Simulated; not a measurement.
GdNi5:
```xyz
6
Lattice="4.8620 0.0000 0.0000 -2.4310 4.2106 0.0000 0.0000 0.0000 3.9168" Properties=species:S:1:pos:R:3 pbc="T T T"
Ni     0.0000     2.8071     0.0000
Ni     2.4310     1.4035     0.0000
Gd     0.0000     0.0000     0.0000
Ni     2.4310     0.0000     1.9584
Ni     1.2155     2.1053     1.9584
Ni    -1.2155     2.1053     1.9584
```
Starting moments (μB, in the order of the atoms Ni Ni Gd Ni Ni Ni): -0.4 -0.4 7.4 -0.5 -0.5 -0.5.

Relaxed with r²SCAN. Special points in fractions of this cell's reciprocal vectors: Γ (0.000, 0.000, 0.000); M (0.500, 0.000, 0.000); K (0.333, 0.333, 0.000); A (0.000, 0.000, 0.500); L (0.500, 0.000, 0.500); H (0.333, 0.333, 0.500).

### Question
List the band energies nearest the Fermi level at these points for r²SCAN in a plane-wave PAW code.

### Answer
In eV from the Fermi level; about four levels below and three above (degenerate sets whole), none deeper than 8.9 eV; points with the same levels are listed once.

| k | below | above |
|---|---|---|
| Γ ↑ | -0.88 -0.88 -0.81 -0.52 -0.52 | 0.57 0.57 0.65 |
| M ↑ | -0.72 -0.69 -0.60 -0.50 | 0.20 0.57 1.92 |
| K ↑ | -0.59 -0.41 -0.41 -0.28 | 0.57 1.72 2.85 2.85 |
| A ↑ | -0.24 -0.24 -0.22 -0.22 | 0.50 0.50 0.65 0.66 |
| L ↑ | -0.69 -0.43 -0.34 -0.10 | 0.03 0.21 0.52 |
| H ↑ | -0.59 -0.59 -0.58 -0.54 -0.49 | 0.16 0.16 0.74 0.74 |
| Γ ↓ | -1.10 -1.10 -0.53 -0.46 -0.46 | 0.69 1.27 1.40 1.40 |
| M ↓ | -1.21 -1.19 -0.99 -0.46 | 0.37 1.52 2.29 |
| K ↓ | -0.97 -0.97 -0.64 -0.47 | 2.01 2.33 2.33 |
| A ↓ | -0.85 -0.53 -0.45 -0.45 | 0.26 0.26 0.77 |
| L ↓ | -0.95 -0.62 -0.49 -0.32 | 0.12 1.99 2.11 |
| H ↓ | -1.10 -1.10 -1.05 -0.78 -0.78 | 0.30 0.30 0.87 |

Space group P6/mmm. The workflow started from an entry of the Crystallography Open Database (COD). Its standing as an ambient phase is unchecked. Symmetry was held in the r²SCAN relaxation; its stability against distortions is not shown here. Magnetic state: ferrimagnetic, with the Ni moments opposite to that of Gd; not a proven ground state. The 4f shell is in the valence, and the state reached may lie above the lowest one. Other orbital occupations within this spin state were not tried. No Hubbard U is applied. Point labels follow the cell of the run. Scalar-relativistic: spin–orbit coupling is off unless named, which matters more the heavier the elements.

Potentials: the later of the program's two PAW sets.
